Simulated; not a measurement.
InAs:
```yaml
crystal:
  lattice:
    - [0.00000, 2.87513, 2.87513]
    - [2.87513, 0.00000, 2.87513]
    - [2.87513, 2.87513, 0.00000]
  atoms:
    - { symbol: As, position: [0.00000, 0.00000, 0.00000] }
    - { symbol: In, position: [0.50000, 0.50000, 0.50000] }
```

Relaxed with PBE.

Question: Decompose the optical modes at the zone centre into irreducible representations, and say which are infrared and Raman allowed.

Answer: Point group m-3m: Γ_opt = T1u. Infrared: T1u. Raman: none.

Question: Assign frequencies (DFPT, PBE in a plane-wave PAW code).

Answer: T1u 108 cm⁻¹.

Space group Fm-3m (rock salt). The cell is a constructed one: a structure type filled with these elements; the Crystallography Open Database copy checked does not list it. It is not the phase usual at ambient conditions (space group No. 216). The cell was relaxed with PBE under the symmetry of its start; of distortions, only those at the zone centre were tested. The volume moved by 17 % from the start of the relaxation. As this level gives no gap, phonon frequencies hold no LO–TO term and depend on the k-mesh and smearing (Fermi–Dirac, 0.1 eV here).

Potentials: the later of the program's two PAW sets.
